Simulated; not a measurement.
Given:

TlBr (CsCl type)

```
CELL_PARAMETERS angstrom
      8.10641     0.00000     0.00000
      4.05321     4.05321     0.00000
      4.05321     0.00000     4.05321
ATOMIC_POSITIONS crystal
  Tl 0.00000 0.00000 0.00000
  Tl 0.50000 0.00000 0.00000
  Br 0.75000 0.50000 0.50000
  Br 0.25000 0.50000 0.50000
```

A phonon eigenvector at R = (0.5, 0.5, 0.5) is frozen into this cell: atom i moves by Q times the vector below, so Q is the largest atomic displacement, in Å. The cell is held. It is one choice among 3 degenerate patterns. (q is in reciprocal vectors of the primitive cell; the cell shown is doubled to hold the pattern.)

| atom | x | y | z |
|---|---|---|---|
| Tl1 | 0.000 | 0.000 | -1.000 |
| Tl2 | 0.000 | 0.000 | 1.000 |

Atoms not listed stay in place.

Method: PBE (plane waves to 420 eV, PAW, scalar-relativistic). k mesh 8×8×8 (Γ-centred), Fermi-Dirac smearing 0.05 eV. The energy includes the smearing's −TS. Spin-orbit coupling is left out, though Tl is heavy. TlBr was relaxed with its symmetry unable to fall. ΔE is measured from the undisplaced structure.

The scan covers Q from -0.100 to 0.100 Å in 13 points.

Problem. Which space group does the distorted structure have?

Solution. I4/mmm (No. 139), lowered from Pm-3m.

Problem. Is this a single well or a double well?

Solution. A single well with its minimum at or next to zero displacement.

Problem. What is the energy change at Q = 0.100 Å?

Solution. 9.9 meV/cell.

Problem. What harmonic wavenumber does the curvature at Q = 0 give?

Solution. 36 cm⁻¹.

(For displaced atoms, the force is minus the slope of the energy, and its curvature is a force constant, which sets phonon frequencies.)
